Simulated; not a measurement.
A run. Input:

Input:
```yaml
crystal:
  lattice:
    - [1.8181179492, 1.0496908874, 8.7636965723]
    - [-1.8181179492, 1.0496908874, 8.7636965723]
    - [0.0, -2.0993817747, 8.7636965723]
  atoms:
    - { symbol: Y, position: [0.0000000149, 0.0000000149, 0.0000000149] }
    - { symbol: Y, position: [0.7775522678, 0.7775522678, 0.7775522678] }
    - { symbol: Y, position: [0.2224477173, 0.2224477173, 0.2224477173] }
kpoints:
  mp_grid: { grid: [13, 13, 13] }
  band_path:
    path:
      - [[0.0, 0.0, 0.0], [0.5, 0.5, 0.5], [0.823768951, 0.176231049, 0.5]]  # Γ-T-H_2
      - [[0.5, -0.176231049, 0.176231049], [0.5, 0.0, 0.0], [0.0, 0.0, 0.0], [0.3381155245, -0.3381155245, 0.0]]  # H_0-L-Γ-S_0
      - [[0.6618844755, 0.0, 0.3381155245], [0.5, 0.0, 0.5], [0.0, 0.0, 0.0]]  # S_2-F-Γ
    npoints: 16
hamiltonian:
  xc: r2scan
  pseudopotentials: { kind: paw }
magnetization: { spin_polarized: true }
scf:
  n_extra_bands: 8
  convergence: { dr2_threshold: 0.0000000001 }
  occupations: { method: gaussian, width: 0.1 }
checkpoint: { write: metal.run }
output:
  forces: true
  stress: true
  eigenvalues: true
  cutoff_correction: 700 eV
  dos:
    e_range: [-15.0, 12.0]
    de: 0.05
    nscf_kmesh: { grid: [20, 20, 20] }
    projected: { site_lists: { cell: [Y] } }
```

Output (shortened):

```
basis.fft_grid_basis auto: the FFT boxes are laid along the combinations [[1, 0, -1], [0, 1, -1], [0, 0, 1]] of the cell's own vectors, 3.636, 3.636 and 9.012 …
Pseudopotential: Y, paw, valence charge 11
Functional definition: r2SCAN
Crystal: 3 atoms, lattice volume = 100.351 Å³
Basis set: ecut = 500 eV, 2569 PW (Γ), FFT grids on a1−a3, a2−a3, a3, exchange–correlation on 108×108×288 points (64 copies of the dense FFT grid, shifted against one another)
Bands: 25, of which v1, the nominal top of the filled ones, is band 17 counted from 1 (16 counted from 0)
Symmetry: 6 space group operations
Space group: R3m (ITA 160), of the structure as read, at distance tolerance 4.6e-5 Å
k-points: 231 of 2197 (time reversal used)
Starting magnetic order: antiferromagnet; an inversion exchanges its spin sublattices: spin-degenerate at every k-point
iter 1 solved again at ethr=1.14e-3 eV; its pass at ethr=3.10e-3 eV (dr2=3.76e-1 eV) is discarded
SCF iter   1: F=—  HF=-11578.924063 eV  |F-HF|=—  |Δ(HF+E_count)|=         —  Δρ=9.01e-3 (↑9.01e-3 ↓9.01e-3)  dr2=3.92e-1  dr2_τ=4.08e-3  dr2_m=1.54e-2  M=0.000 μB ∫|m|=0.652 μB  β_m=0.30  ethr=1.14e-3  ⟨swp⟩=2.0  Hψ=62061  notcnv=0
Mixer restart at iter 1: flushing history
preconditioner: auto → Kerker (q_TF=auto, 2.267 Å⁻¹)
spin=Collinear: Kerker preconditioning applied to the charge; magnetization (m = ρ↑ − ρ↓) channel mixes plain (no charge-response kernel on spin).
SCF iter   2: F=—  HF=-11579.087611 eV  |F-HF|=—  |Δ(HF+E_count)|=   1.64e-1  Δρ=7.16e-3 (↑7.16e-3 ↓7.16e-3)  dr2=2.47e-1  dr2_τ=3.87e-4  dr2_m=9.49e-3  M=0.000 μB ∫|m|=0.729 μB  β_m=0.30  ethr=1.14e-3  ⟨swp⟩=2.3  Hψ=17431  notcnv=0  κ⁻¹=1.0e0(r=1)
SCF iter   3: F=—  HF=-11579.113877 eV  |F-HF|=—  |Δ(HF+E_count)|=         —  Δρ=2.80e-3 (↑2.80e-3 ↓2.80e-3)  dr2=2.81e-2  dr2_τ=3.50e-4  dr2_m=2.56e-3  M=0.000 μB ∫|m|=0.870 μB  β_m=0.30  ethr=7.49e-4  ⟨swp⟩=2.3  Hψ=20660  notcnv=0
Mixer restart at iter 3: flushing history
SCF iter   4: F=—  HF=-11579.130355 eV  |F-HF|=—  |Δ(HF+E_count)|=   1.65e-2  Δρ=2.57e-3 (↑2.57e-3 ↓2.57e-3)  dr2=1.95e-2  dr2_τ=1.28e-4  dr2_m=2.82e-3  M= 0.000 μB ∫|m|=0.950 μB  β_m=0.30  ethr=8.51e-5  ⟨swp⟩=1.2  Hψ=11784  notcnv=0  defer=2  κ⁻¹=1.0e0(r=1)
SCF iter   5: F=—  HF=-11579.167649 eV  |F-HF|=—  |Δ(HF+E_count)|=   3.73e-2  Δρ=1.76e-3 (↑1.76e-3 ↓1.76e-3)  dr2=4.62e-3  dr2_τ=3.45e-5  dr2_m=2.34e-3  M= 0.000 μB ∫|m|=1.194 μB  β_m=0.30  ethr=5.92e-5  ⟨swp⟩=2.0  Hψ=21486  notcnv=0  defer=44  κ⁻¹=1.6e-2(r=2)…
SCF iter   6: F=—  HF=-11579.189426 eV  |F-HF|=—  |Δ(HF+E_count)|=   2.18e-2  Δρ=1.43e-3 (↑1.43e-3 ↓1.43e-3)  dr2=2.39e-3  dr2_τ=1.82e-5  dr2_m=1.68e-3  M=0.000 μB ∫|m|=1.335 μB  β_m=0.30  ethr=1.40e-5  ⟨swp⟩=2.4  Hψ=18399  notcnv=0  defer=44  κ⁻¹=1.2e-2(r=3)
SCF iter   7: F=—  HF=-11579.217191 eV  |F-HF|=—  |Δ(HF+E_count)|=   2.78e-2  Δρ=7.68e-4 (↑7.68e-4 ↓7.68e-4)  dr2=6.08e-4  dr2_τ=4.90e-6  dr2_m=4.67e-4  M=0.000 μB ∫|m|=1.562 μB  β_m=0.30  ethr=7.23e-6  ⟨swp⟩=2.5  Hψ=23546  notcnv=0  defer=346  κ⁻¹=2.5e-3(r=4)…
SCF iter   8: F=—  HF=-11579.223685 eV  |F-HF|=—  |Δ(HF+E_count)|=   6.49e-3  Δρ=5.77e-4 (↑5.77e-4 ↓5.77e-4)  dr2=4.19e-4  dr2_τ=2.47e-6  dr2_m=2.58e-4  M=0.000 μB ∫|m|=1.634 μB  β_m=0.30  ethr=1.84e-6  ⟨swp⟩=2.1  Hψ=19259  notcnv=0  defer=444  κ⁻¹=1.7e-3(r=5)…
SCF iter  26: F=-11579.235234 eV  HF=-11579.235234 eV  |F-HF|=1.09e-11  |Δ(HF+E_count)|=  9.44e-10  Δρ=8.45e-8 (↑8.45e-8 ↓8.45e-8)  dr2=3.58e-11  dr2_τ=1.79e-13  dr2_m=2.07e-12  M=0.000 μB ∫|m|=1.894 μB  ethr=1.00e-12  ⟨swp⟩=7.0  Hψ=52149  notcnv=0
SCF 1 converged in 26 iterations: F = -11579.235234 eV  dr2 = 3.58e-11
Stability not checked (another_mixer)
NSCF: frozen V_eff on 115 k-points
NSCF: frozen V_eff on 781 k-points
SCF converged after 26 iterations
Magnetization: 0.0000 μB (16.5000 up, 16.5000 down)
Absolute magnetization: 1.8952 μB (∫|ρ↑−ρ↓|, with the PAW one-centre terms)
Spin contamination: 0.9264 ħ² per cell (⟨S²⟩ above its minimum at these occupations)
Per-site moments (μB) at R_I (Å): [(4.398698033888629e-7, 1.4819256871157924), (0.33244636762646407, 1.4819256871157924), (-0.3324465885193515, 1.4819260805039702)]
Free energy (F): -11579.235234 eV
Harris-Foulkes:  -11579.235234 eV  (|F-HF|=1.09e-11)
Internal energy: -11579.225199 eV  (E = F + TS)
E sigma→0 (E₀):  -11579.230217 eV
Entropy (-TS):   -0.010035 eV (-3.345 meV/atom)
Estimated correction to a cutoff of 700 eV: -0.004017 eV
Fermi energy:    9.267125 eV
--- Per-component energies (eV) ---
  E_band       = -398.136478
  E_kinetic    = 911.607114
  E_local      = -1856.799503  (includes V_loc(G=0)·N_el)
  E_nonlocal   = 149.358513
  E_hartree    = 586.915061
  E_xc         = -502.343806
  E_vxc        = -663.714155  (∫ρ·V_xc dr)
  E_paw        = -8524.882847  (= ΣΔE_a)
  E_vpaw       = -148.731075  (= ΣTr[D̂ρ^β])
  E_aug_tail   = 0.000010  (compensation charges beyond the density's cutoff)
  E_vtau       = 36.312417  (kinetic-family band-sum trace: ∫τ·v_τ [+ j·A + Jᵃ·Aᵃ] dr)
  E_ewald      = -2342.617881
  E_core_change = -0.461860  (= ΣΔE_core)
  E_smearing   = -0.010035  (= −TS)
  E_closure    = 0.000000  (closes the sum)
  Σ components = -11579.235234   (vs F -11579.235234, Δ=0.00e0)
  [band-id]    e_kinetic+e_local+e_nonlocal+2·e_hartree+e_vxc+e_vpaw+e_augmentation_tail+e_vtau = -398.136557   (vs E_band -398.136478, Δ=-7.95e-5)
--- Forces (eV/Å), atoms counted from 1 ---
  atom   1  Y      0.00000000     0.00000000    -0.00000205
  atom   2  Y      0.00000000     0.00000000     0.00000868
  atom   3  Y      0.00000000     0.00000000    -0.00000663
  max |Σ_I F_I| component: 8.37e-10 eV/Å
--- Stress (GPa, compression-positive) ---
        0.001663       0.000000       0.000000
        0.000000       0.001663       0.000000
        0.000000       0.000000      -0.003299
  P = ⅓ Tr σ = 0.0000 GPa (0.000 kbar)
--- Band table (eV; the first three rows and the last of 462) ---
  k-point 0 ↑: bands = ["-35.1294", "-35.0335", "-34.9608", "-14.5970", "-14.4920", "-14.2706", "-14.2706", "-14.1577", "-14.1577", "-14.1077", "-14.0722", "-14.0722", "4.2575", "6.4098", "6.7229", "9.7664", "9.8497", "10.9500", "10.9500", "11.1759", …
  k-point 1 ↑: bands = ["-35.1268", "-35.0314", "-34.9589", "-14.5936", "-14.4891", "-14.2899", "-14.2766", "-14.1785", "-14.1633", "-14.1118", "-14.0933", "-14.0764", "4.3886", "6.5084", "6.8419", "9.6688", "9.7872", "10.7761", "10.9587", "11.0565", …
  k-point 2 ↑: bands = ["-35.1196", "-35.0256", "-34.9537", "-14.5839", "-14.4901", "-14.3364", "-14.2933", "-14.2349", "-14.1789", "-14.1509", "-14.1221", "-14.0883", "4.7662", "6.7717", "7.1702", "9.4023", "9.6609", "10.3850", "10.6229", "11.2606", …
  k-point 230 ↓: bands = ["-35.1258", "-35.0339", "-34.9575", "-14.6767", "-14.3090", "-14.2896", "-14.2780", "-14.2270", "-14.1633", "-14.1601", "-14.0912", "-14.0784", "4.8199", "5.3866", "7.4645", "9.6410", "10.5455", "10.6852", "10.7616", "11.0288", …
```

Cost: about 12 core-minutes (a rough figure) on shared cores.

Space group R-3m (9R (Sm type)). The workflow started from a Materials Project entry (that database holds measured and hypothetical structures alike); the Crystallography Open Database copy checked does not list it. It is not the phase usual at ambient conditions (space group No. 194). Symmetry was held in the r²SCAN relaxation, as lowered by the spin order; its stability against distortions is not shown here. Spin order of the final state: antiferromagnetic, chosen from 2 collinear starts compared on coarse meshes (ties went to the first, and starts can fall back to one state), not a proven ground state. The run started spin-polarised, from antiparallel site moments left out of the input above. The order is an r²SCAN result: real (hcp) yttrium is a Pauli paramagnet with no ordered moments. Other orbital occupations within this spin state were not tried. Point labels and valley counts follow the cell and symmetry of the run, lower than the named group. Scalar-relativistic: spin–orbit coupling is off unless named, which matters more the heavier the elements.

Potentials: the later of the program's two PAW sets.

The program is a plane-wave DFT code.
